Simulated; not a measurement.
Simulated powder pattern, Cu Kα, λ = 1.54184 Å (kinematic, ideal powder, no thermal factors, no anomalous dispersion; the 30 strongest lines at most, above 1 %, up to 2θ = 90°):

```json
[
 {"2θ (°)": "14.68", "I/Imax (%)": "18"},
 {"2θ (°)": "29.62", "I/Imax (%)": "1.5"},
 {"2θ (°)": "35.37", "I/Imax (%)": "18"},
 {"2θ (°)": "36.17", "I/Imax (%)": "6.0"},
 {"2θ (°)": "42.10", "I/Imax (%)": "100"},
 {"2θ (°)": "45.08", "I/Imax (%)": "14"},
 {"2θ (°)": "46.78", "I/Imax (%)": "5.0"},
 {"2θ (°)": "58.57", "I/Imax (%)": "15"},
 {"2θ (°)": "63.50", "I/Imax (%)": "21"},
 {"2θ (°)": "65.46", "I/Imax (%)": "2.5"},
 {"2θ (°)": "65.57", "I/Imax (%)": "1.0"},
 {"2θ (°)": "74.83", "I/Imax (%)": "1.9"},
 {"2θ (°)": "79.16", "I/Imax (%)": "13"},
 {"2θ (°)": "81.14", "I/Imax (%)": "11"},
 {"2θ (°)": "81.24", "I/Imax (%)": "14"}
]
```

The pattern belongs to a structure relaxed with the unnamed program at the PBE level (PAW).

### Question
Which compound is it?
A) SiMo3, A15 (Cr3Si type)
B) SiBi2O5, Cmcm (Pearson symbol oS32)
C) V2SiN, P6_3/mmc (V on 4f, Si on 2d, N on 2a)
D) GaN, wurtzite

### Answer
C, V2SiN, P6_3/mmc (V on 4f, Si on 2d, N on 2a)

### Question
Give the lattice parameters.

### Answer
a = 2.930 Å, c = 12.066 Å.

The start of the workflow was typed in or built on a structure type; neither database checked (COD, Materials Project) lists it. Whether it is the stable phase at ambient conditions was not checked. The PBE relaxation kept the symmetry of its start; its stability against distortions is not shown here. The workflow began spin-polarised and lost its moments.

Potentials: the earlier of the program's two PAW sets.
